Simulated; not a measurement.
Structure from Materials Project entry mp-2781 (possibly hypothetical), not relaxed further.

ScPd: DFT, LDA, all-electron LAPW, scalar-relativistic. What sets it apart from a plain run of this crystal: functional lda.

```yaml
crystal:
  lattice:
    - [3.2994663, 0.0, 0.0]
    - [0.0, 3.2994663, 0.0]
    - [0.0, 0.0, 3.2994663]
  atoms:
    - { symbol: Sc, position: [0.5, 0.5, 0.5] }
    - { symbol: Pd, position: [0.0, 0.0, 0.0] }
kpoints:
  mp_grid: { grid: [11, 11, 11] }
  band_path:
    path:
      - [0.0, 0.0, 0.0]
      - [0.0, 0.5, 0.0]
      - [0.5, 0.5, 0.0]
      - [0.0, 0.0, 0.0]
      - [0.5, 0.5, 0.5]
      - [0.0, 0.5, 0.0]
      - [0.5, 0.5, 0.5]
      - [0.5, 0.5, 0.0]
    npoints: 5
scf:
  occupations: { method: fermi_dirac, width: 0.05 }
hamiltonian:
  xc: lda
  pseudopotentials: { kind: all_electron, lapw: { basis_error: 0.001 } }
output:
  forces: true
  stress: true
  eigenvalues: true
```

Output:

```
LAPW: plane waves up to 7.771 Å⁻¹, error target 1.0e-3 eV per atom; small_component_spin mean_spin; Sc in spheres of 1.389 Å, 11 of its electrons in bands, Dirac shells []; Pd in spheres of 1.468 Å, 18 of its electrons in bands, Dirac shells []
Engine: dft
Pseudopotentials: kind: all_electron
Pseudopotential: Sc, LAPW, valence charge 11, Koelling and Harmon's equation, gaussian nucleus
Pseudopotential: Pd, LAPW, valence charge 18, Koelling and Harmon's equation, gaussian nucleus
Functional definition: SPW92
  exchange = slater_x
  correlation = pw_c
Crystal: 2 atoms, lattice volume = 35.920 Å³
Basis set: ecut = 230.10739051853474 eV, 257 PW (Γ), exchange–correlation at level 2
Bands: 19, of which v1, the nominal top of the filled ones, is band 15 counted from 1 (14 counted from 0)
Symmetry: 48 space group operations
Space group: Pm-3m (ITA 221), of the structure as read, at distance tolerance 3.3e-5 Å
k-points: 56 of 1331
Non-local potential: Sc, projectors of the file, none
Non-local potential: Pd, projectors of the file, none
Initial density: superposition of atomic densities (chi_scale 0.1, normalization cell, long waves kept (reshape's long-wave potential 0.00 eV rms))
Initial wavefunctions: plane waves of lowest kinetic energy (no species holds an atomic orbital)
Functional: x = slater, c = lda
iter 1 solved again at ethr=2.90e-2 eV; its pass at ethr=1.00e-1 eV (dr2=8.42e0 eV) is discarded
SCF iter   1: F=—  HF=-157933.011995 eV  |F-HF|=—  |Δ(HF+E_count)|=         —  Δρ=1.14e-1  dr2=8.43e0  ethr=2.90e-2  ⟨swp⟩=2.0  Hψ=7787  notcnv=0
preconditioner: auto → none  [metal: Δε(μ)=0.023 eV  Ē_g=4.085 eV  σ=0.050 eV  W_gap=0.12  n_scr=6 (ndim 8)  ℏωp=22.3 eV  f_vac=0.000  D(μ)=4.99/eV (n_scr^D=80)  sad-step TF]
SCF iter   2: F=—  HF=-157941.316698 eV  |F-HF|=—  |Δ(HF+E_count)|=    8.30e0  Δρ=9.14e-2  dr2=5.54e0  ethr=2.90e-2  ⟨swp⟩=3.0  Hψ=3641  notcnv=0
SCF iter   3: F=—  HF=-157931.176856 eV  |F-HF|=—  |Δ(HF+E_count)|=    1.01e1  Δρ=5.41e-2  dr2=2.11e0  ethr=1.91e-2  ⟨swp⟩=2.0  Hψ=3360  notcnv=0
iter 4 solved again at ethr=7.17e-4 eV; its pass at ethr=7.28e-3 eV (dr2=2.08e-1 eV) is discarded
SCF iter   4: F=—  HF=-157929.310984 eV  |F-HF|=—  |Δ(HF+E_count)|=    1.87e0  Δρ=1.70e-2  dr2=2.08e-1  ethr=7.17e-4  ⟨swp⟩=2.0  Hψ=5650  notcnv=0
SCF iter   5: F=—  HF=-157929.221904 eV  |F-HF|=—  |Δ(HF+E_count)|=         —  Δρ=4.45e-3  dr2=1.52e-2  ethr=7.16e-4  ⟨swp⟩=2.6  Hψ=3419  notcnv=0
the basis was enlarged: its passes take 59.9 KiB over the memory plan, 1 of 1 planned eigensolver slots
SCF iter   6: F=—  HF=-157929.213909 eV  |F-HF|=—  |Δ(HF+E_count)|=   7.99e-3  Δρ=4.92e-4  dr2=5.03e-5  ethr=5.23e-5  ⟨swp⟩=2.3  Hψ=3364  notcnv=0
SCF iter   7: F=—  HF=-157929.213912 eV  |F-HF|=—  |Δ(HF+E_count)|=   3.11e-6  Δρ=5.48e-4  dr2=2.18e-4  ethr=1.74e-7  ⟨swp⟩=3.0  Hψ=3250  notcnv=0
SCF iter   8: F=—  HF=-157929.213836 eV  |F-HF|=—  |Δ(HF+E_count)|=   7.59e-5  Δρ=2.71e-4  dr2=5.46e-5  ethr=1.74e-7  ⟨swp⟩=2.0  Hψ=3134  notcnv=0
SCF iter   9: F=—  HF=-157929.213815 eV  |F-HF|=—  |Δ(HF+E_count)|=   2.14e-5  Δρ=8.85e-5  dr2=5.85e-6  ethr=1.74e-7  ⟨swp⟩=2.0  Hψ=3132  notcnv=0
SCF iter  10: F=—  HF=-157929.213812 eV  |F-HF|=—  |Δ(HF+E_count)|=   2.48e-6  Δρ=8.66e-6  dr2=5.50e-8  ethr=2.02e-8  ⟨swp⟩=2.0  Hψ=3134  notcnv=0
SCF iter  11: F=-157929.213812 eV  HF=-157929.213812 eV  |F-HF|=5.82e-11  |Δ(HF+E_count)|=   2.47e-8  Δρ=4.84e-8  dr2=1.28e-12  ethr=1.90e-10  ⟨swp⟩=2.1  Hψ=3143  notcnv=0
SCF 1 converged in 11 iterations: F = -157929.213812 eV  dr2 = 1.28e-12
NSCF: frozen V_eff on 36 k-points
SCF converged after 11 iterations
Free energy (F): -157929.213812 eV
Harris-Foulkes:  -157929.213812 eV  (|F-HF|=5.82e-11)
Internal energy: -157929.203960 eV  (E = F + TS)
E sigma→0 (E₀):  -157929.208886 eV
Entropy (-TS):   -0.009853 eV (-4.926 meV/atom)
Fermi energy:    15.843969 eV
--- Per-component energies (eV) ---
  E_band       = -324.414896
  E_kinetic    = 164037.707895
  E_xc         = -4808.570407
  E_electrostatic = -317158.341448  (all electrons and nuclei)
  E_smearing   = -0.009853  (= −TS)
  E_closure    = 0.000000  (closes the sum)
  E_atoms      = -157917.228485  (free atoms, spherical and without spin; not in F)
  Σ components = -157929.213812   (vs F -157929.213812, Δ=0.00e0)
  Basis errors (estimates in eV, not in F): energy 1.8e-4 per atom: plane waves 1.6e-4 (8.1e-5 summed), levels above the bands 1.9e-32, relativity 4.1e-9, radial functions 2.4e-5, core shells 9.1e-7; eigenvalues (radial functions only) 2.2e-6; not estimated: angular momenta, meshes, grids; target (lapw.basis_error) 1.0e-3; muffin-tin radii Sc 1.389 Å, Pd 1.468 Å
--- Forces (eV/Å), atoms counted from 1 ---
  atom   1  Sc    -0.00000000     0.00000000     0.00000000
  atom   2  Pd    -0.00000000     0.00000000     0.00000000
  max |Σ_I F_I| component: 5.13e-30 eV/Å
--- Stress (GPa, compression-positive) ---
       -7.693459      -0.000000       0.000000
       -0.000000      -7.693459       0.000000
        0.000000       0.000000      -7.693459
  P = ⅓ Tr σ = -7.6935 GPa (-76.935 kbar)
--- Band table (eV; the first three rows and the last of 56) ---
  k-point 0: bands = ["-68.9218", "-34.7009", "-34.7009", "-34.7009", "-33.5947", "-12.3903", "-12.3903", "-12.3903", "9.0754", "11.1668", "11.1668", "12.9562", "12.9562", "12.9562", "16.9035", "16.9035", "18.9632", "18.9632", "18.9632"]
  k-point 1: bands = ["-68.9217", "-34.7043", "-34.7007", "-34.7007", "-33.5918", "-12.4076", "-12.3893", "-12.3893", "9.2162", "11.2131", "11.2438", "12.9326", "12.9326", "12.9766", "16.8252", "16.9241", "18.7277", "18.7277", "18.9254"]
  k-point 2: bands = ["-68.9214", "-34.7134", "-34.7002", "-34.7002", "-33.5842", "-12.4539", "-12.3867", "-12.3867", "9.6227", "11.3433", "11.4597", "12.8704", "12.8704", "13.0323", "16.6090", "16.9265", "18.2179", "18.2179", "18.8231"]
  k-point 55: bands = ["-68.9180", "-34.7232", "-34.7231", "-34.7231", "-33.5403", "-12.5519", "-12.5519", "-12.5515", "11.8234", "11.8712", "11.8712", "13.6821", "13.6821", "14.5635", "14.8869", "14.8869", "19.2319", "19.2319", "21.4025"]
```

Spin polarisation is left out, and whether a magnetic state lies lower isn't shown here.

The run behind this (2 atoms in its input) took 15 s (wall time) on one thread (processor not recorded). The program was a development build.
